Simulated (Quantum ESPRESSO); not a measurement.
```
KF4H3
1.0
    3.66459     2.11575     3.89225
   -3.66459     2.11575     3.89225
    0.00000    -4.23151     3.89225
K H F
2 6 8
Cartesian
  0.00000   0.00000   0.00000
  0.00000   0.00000   5.83838
  0.69782   1.20865   2.91919
 -0.69782  -1.20865   8.75757
 -1.39563   0.00000   2.91919
  1.39563   0.00000   8.75757
  0.69782  -1.20865   2.91919
 -0.69782   1.20865   8.75757
  2.46807  -0.04331   4.86531
 -2.46807   0.04331   6.81144
 -1.19653   2.15907   4.86531
  1.19653  -2.15907   6.81144
 -1.27154  -2.11575   4.86531
  1.27154   2.11575   6.81144
  0.00000   0.00000   2.91919
  0.00000   0.00000   8.75757
```
The cell was made here from a computed Materials Project entry: strained by +2 % along the unique axis and by -1 % across it, atoms relaxed (PBE without dispersion, pw.x of a modified build of Quantum ESPRESSO, symmetry kept). The parent is KH3F4 in R-3c; whether this form has been observed was not checked. Stability against distortions was not tested.

A lattice sum over point charges, one formal value an element (K +1, H +1, F -1), with no Sternheimer factor, costs far less than a self-consistent run. Taken along the main axis of each site's self-consistent tensor, it gives:

| site | V along that axis, point charges (a.u.) |
|---|---|
| K (atoms 1, 2) | 0.012 |
| H (atoms 3, 4, 5, 6, 7, 8) | -0.377 |
| F1 (atoms 9, 10, 11, 12, 13, 14) | 0.281 |
| F2 (atoms 15, 16) | -0.122 |

Q: How do the values of a PBE PAW density (pw.x of Quantum ESPRESSO, JTH datasets) with the all-electron reconstruction of Petrilli and co-workers compare?

A: 
```json
[
 {"site": "K", "Vzz, PAW (a.u.)": "0.165", "PAW over point charges": "13"},
 {"site": "H", "Vzz, PAW (a.u.)": "0.236", "PAW over point charges": "-0.6"},
 {"site": "F1", "Vzz, PAW (a.u.)": "1.883", "PAW over point charges": "6.7"},
 {"site": "F2", "Vzz, PAW (a.u.)": "-0.746", "PAW over point charges": "6.1"}
]
```
Along that axis the sign differs on H.  Cores are frozen. Against all-electron runs on small test molecules, this scheme's |Vzz| missed by +10 % on K, −3 to +1 % on H, −6 to +4 % (−29 % in KF) on F.
